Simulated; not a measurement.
HfRh$_{3}$:
```xyz
4
Lattice="-1.9654 1.9654 3.8585 1.9654 -1.9654 3.8585 1.9654 1.9654 -3.8585" Properties=species:S:1:pos:R:3 pbc="T T T"
Rh     0.0000     0.0000     3.8585
Rh     0.0000     1.9654     1.9293
Rh     1.9654     0.0000     1.9293
Hf     0.0000     0.0000     0.0000
```

Relaxed with PBEsol. Special points in fractions of this cell's reciprocal vectors: Γ (0.000, 0.000, 0.000); X (0.000, 0.000, 0.500); P (0.250, 0.250, 0.250); N (0.000, 0.500, 0.000); M (0.500, 0.500, -0.500); S (0.315, 0.685, -0.315); S0 (-0.315, 0.315, 0.315); R (-0.130, 0.130, 0.500); G (0.500, 0.500, -0.130).

List the band energies nearest the Fermi level at these points for PBEsol in a plane-wave PAW code.

In eV from the Fermi level; about four levels below and three above (degenerate sets whole), none deeper than 8.9 eV; points with the same levels are listed once.

```csv
k,below,above
Γ,-1.67 -1.67 -1.08 -0.80 -0.29,1.00 3.06 3.17
X,-1.55 -1.36 -0.93 -0.47,0.14 1.04 1.21
P,-1.03 -1.03 -0.74 -0.69 -0.01,2.47 2.47 3.09 3.09
N,-1.85 -1.22 -1.03 -1.00,0.20 0.54 0.87
M,-0.88 -0.25 -0.25 -0.11,0.30 1.00 3.44 3.44
S,-1.16 -0.97 -0.67 -0.28,0.37 0.84 2.30
R,-0.90 -0.45 -0.31 -0.26,0.24 0.65 2.94
```

Space group I4/mmm. A made-up cell: these elements were put on the sites of a structure type; neither database checked (COD, Materials Project) lists it. COD files the formula under space group No. 221. Whether it is the stable phase at ambient conditions was not checked. Symmetry was held in the PBEsol relaxation; its stability against distortions is not shown here. The run is not spin-polarised. Spin–orbit coupling is left out wherever it is not named.

Potentials: the earlier of the program's two PAW sets. The files were generated under PBE; for other functionals the program regenerates the frozen cores, and for LDA and PBEsol the local potential too.
